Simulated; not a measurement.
WSe₂ (space group P6_3/mmc)

```
CELL_PARAMETERS angstrom
      3.29973     0.00000     0.00000
     -1.64987     2.85765     0.00000
      0.00000     0.00000    13.15047
ATOMIC_POSITIONS crystal
  W  0.66667 0.33333 0.75000
  W  0.33333 0.66667 0.25000
  Se 0.33333 0.66667 0.87664
  Se 0.66667 0.33333 0.12336
  Se 0.66667 0.33333 0.37664
  Se 0.33333 0.66667 0.62336
```

The slice is a (0001) plane (indices of the conventional cell) through the point (0.333, 0.667, 0.250) (fractional), spanned by u = [110] and v = [1 -1 0] in vectors of this cell: u (3.30 Å) and v (5.72 Å, at 90° to u). It covers one period; positions are fractions (u, v).

Method: r2SCAN+rVV10 (plane waves to 500 eV, PAW, scalar-relativistic). k mesh 9×9×2. Near the nuclei the fields are pseudised (PAW); where an atom keeps semicore shells as valence, they peak there. Spin-orbit coupling is left out, though W is heavy. The relaxation of WSe2 began in P-3m1 and ended in this group. WSe2 is run without spin polarisation. WSe2 was relaxed with its symmetry unable to fall.

Predict the map of the density of the lowest conduction band (whole band as if filled, smooth part) on the slice.


```
|00227799774422110011224477997722|
|33559999663311000000113366999955|
|77889977442211000000112244779988|
|77776644221100000000001122446677|
|44443322110000000000000011223344|
|22221111110000000000000011111122|
|11000000000000001100000000000000|
|00000000111111222222111111000000|
|00000000112233444444332211000000|
|00000011224466888888664422110000|
|00001122447788999999887744221100|
|00001133668877555555778866331100|
|00112244778844110011448877442211|
|00112244888844000000448888442211|
|00112244779977220022779977442211|
|00001133669999553355999966331100|
|00001122447799887788997744221100|
|00000011224466777777664422110000|
|00000000112233444444332211000000|
|00000000111111222222111111000000|
|11000000000000001100000000000000|
|22221111110000000000000011111122|
|44443322110000000000000011223344|
|88886644221100000000001122446688|
|99998877442211000000112244778899|
|55557788663311000000113366887755|
|00114488774422110011224477884411|
|00004488884422110011224488884400|
```
Scale: ten equal steps from 0.001 (start of '0') to 0.168 (end of '9'), in the order '0123456789'. Values: density of the lowest conduction band (whole band as if filled, smooth part) in e/Å³. The map has 16 points along u (two characters each, u = 0 at the left) and 28 along v (v = 0 in the bottom row).
